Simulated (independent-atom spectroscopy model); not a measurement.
Calculated: angle-resolved photoelectron peak ratio of a uniform film on a substrate, with effective attenuation lengths from TPP-2M inelastic mean free paths (nominal band gaps) corrected for elastic scattering by the single-scattering albedo, Dirac-Hartree-Slater cross sections, magic-angle geometry in the dipole approximation. Angles are from the surface normal. Film Al (2.61 g/cm³) on GaAs (5.32 g/cm³), photon energy 1486.7 eV, peaks Al 2s (film) and Ga 2p3/2 (substrate).

Attenuation lengths: 2.79 nm for the film peak in the film, 0.936 nm for the substrate peak in the film and 0.826 nm in the substrate.

Question: The model is R = R∞·[1 − exp(−d/(L_f cos θ))]/exp(−d/(L_s cos θ)), with L_f and L_s the lengths of the film and substrate peaks in the film, and R∞ = 0.3154 the ratio of the two bulk signals. How thick is the film?

| emission angle (°) | film/substrate ratio |
| --- | --- |
| 0 | 3.08 |
| 10 | 3.24 |
| 20 | 3.81 |
| 30 | 5.14 |
| 40 | 8.34 |
| 45 | 11.7 |
| 50 | 18.2 |
| 55 | 32.2 |

Answer: d = 2.6 nm. At normal emission 1 − exp(−d/L_f) = 0.606 and exp(−d/L_s) = 0.0621, which gives R ≈ 3.08.
